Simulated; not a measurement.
A decomposition energy, worked out: Cd4InO

Theory: DFT PBE, scalar-relativistic, plane waves, PAW. All cells share a 420 eV cutoff and Γ-centred k meshes spaced at most about 0.3 Å⁻¹ (about 0.25 or finer for metals, 2π included). No spin polarisation.

Energies over the elements count from the elements' standard structures at the same level (O₂ as a molecule), with no fitted energy shifts.

All energies are static (0 K, no zero-point motion).

A trial structure of Cd4InO (reached from: CsBH4 type (F-43m); relaxed: space group F-43m (No. 216), a = 9.091 Å) has a formation energy of -0.040 eV/atom. At its composition the lowest mixture among the elements and 8 reference phases computed alike (others may be missing) consists of these:

| phase | source | ΔE_f (eV/atom) |
| --- | --- | --- |
| Cd (solid) | element | -0.006 |
| In (solid) | element | -0.002 |
| In2O3 (Ia-3) | Materials Project | -1.556 |

The lowest database cells of Cd (-0.006) and In (-0.002) lie slightly below the reference, hence the non-zero entries.

Problem. Write the balanced decomposition and find its energy per atom, per formula unit and per mole of formula units.

Solution. Balancing Cd, In and O gives 3 Cd4InO → 12 Cd + In + In2O3. The left side holds 18 atoms, and the products take 12/18 (Cd), 1/18 (In) and 5/18 (In2O3) of them. The mixture therefore lies at 12/18 × (-0.006) + 1/18 × (-0.002) + 5/18 × (-1.556) = -0.436 eV/atom. The reaction energy is -0.436 − (-0.040) = -0.396 eV/atom. Times 6 atoms that is -2.376 eV per Cd4InO, and times 96.485 it is -229 kJ per mole of Cd4InO. Decomposition is downhill, so the trial structure is unstable against this mixture.
